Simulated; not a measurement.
Values for one crystal, relaxed and computed with r²SCAN (plane waves, PAW); other levels are named.

| Quantity | Value |
|---|---|
| Volume per atom | 12.17 Å³ |
| Electronic character | metallic (no gap) |
| Density of states at the Fermi level | 0.32 states/eV per atom (mean over ±0.08 eV) |
| Bulk modulus (Birch–Murnaghan fit) | 291 GPa |
| Young's modulus | 239 GPa |
| Pressure derivative B′ | 4.4 |
| Hill bulk and shear moduli | 291 and 87.5 GPa |

Problem. Which compound is it?
A. IrC, zinc blende
B. Co2C, P-3m1 (C on 1a, Co on 2d)
C. B2Ir, P6_3/mmc (Ir on 2c, B on 4f)
D. LaC, rock salt

Solution. A, IrC, zinc blende

Space group F-43m (zinc blende). The start of the workflow was typed in or built on a structure type; neither database checked (COD, Materials Project) lists it. Whether it is the stable phase at ambient conditions was not checked. Symmetry was held in the r²SCAN relaxation; its stability against distortions is not shown here. The run is not spin-polarised. Its formation energy is positive at this level, so the cell may be metastable or incomplete. As this level gives no gap, shear constants depend on the k-mesh and smearing (Fermi–Dirac, 0.1 eV here). Spin–orbit coupling is left out wherever it is not named.

Potentials: the earlier of the program's two PAW sets. The files were generated under PBE; for other functionals the program regenerates the frozen cores, and for LDA and PBEsol the local potential too.
